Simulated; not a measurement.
Total density of states per atom from DFT-LDA with PAW potentials, in 0.25 eV bins, energy from the Fermi level:

(E (eV), states/eV/atom): (-7.85, 0.00); (-7.60, 0.00); (-7.35, 0.00); (-7.10, 0.00); (-6.85, 0.00); (-6.60, 0.01); (-6.35, 0.61); (-6.10, 0.39); (-5.85, 1.01); (-5.60, 0.60); (-5.35, 0.16); (-5.10, 0.11); (-4.85, 0.16); (-4.60, 0.30); (-4.35, 0.48); (-4.10, 0.46); (-3.85, 0.55); (-3.60, 0.64); (-3.35, 0.51); (-3.10, 0.50); (-2.85, 0.60); (-2.60, 0.73); (-2.35, 0.78); (-2.10, 0.75); (-1.85, 0.65); (-1.60, 0.69); (-1.35, 0.81); (-1.10, 0.67); (-0.85, 0.68); (-0.60, 0.81); (-0.35, 0.54); (-0.10, 0.22); (0.15, 0.13); (0.40, 0.25); (0.65, 0.35); (0.90, 0.23); (1.15, 0.21); (1.40, 0.32); (1.65, 0.29); (1.90, 0.21); (2.15, 0.33); (2.40, 0.53); (2.65, 0.26); (2.90, 0.09); (3.15, 0.29); (3.40, 0.56); (3.65, 0.40); (3.90, 0.39); (4.15, 0.26); (4.40, 0.58); (4.65, 0.48)

### Question
Which of these materials gives this?
(A) Bi2HSe3, R3m (Pearson symbol hR6)
(B) InSb, zinc blende
(C) In2Se3, P3m1 (Pearson symbol hP5)
(D) Se, R-3m (Se on 3b)

### Answer
C, In2Se3, P3m1 (Pearson symbol hP5). Within 0.5 eV of the Fermi level: Se 4p 75 %, In 5s 12 %, In 5p 10 %. Projections are on Löwdin-orthogonalised atomic valence shells; empty p or d shells of many metals are not among them.

The start of the workflow was typed in or built on a structure type; neither database checked (COD, Materials Project) lists it. COD files the formula under space group No. 160, 166, 169, 170. Whether it is the stable phase at ambient conditions was not checked. Symmetry was held in the LDA relaxation; its stability against distortions is not shown here. The volume moved by -18 % from the start of the relaxation. A crystal of weakly bound layers computed without a dispersion correction: the cell and the soft elastic constants depend strongly on that. Scalar-relativistic: spin–orbit coupling is off unless named, which matters more the heavier the elements.

Potentials: the earlier of the program's two PAW sets. The files were generated under PBE; for other functionals the program regenerates the frozen cores, and for LDA and PBEsol the local potential too.
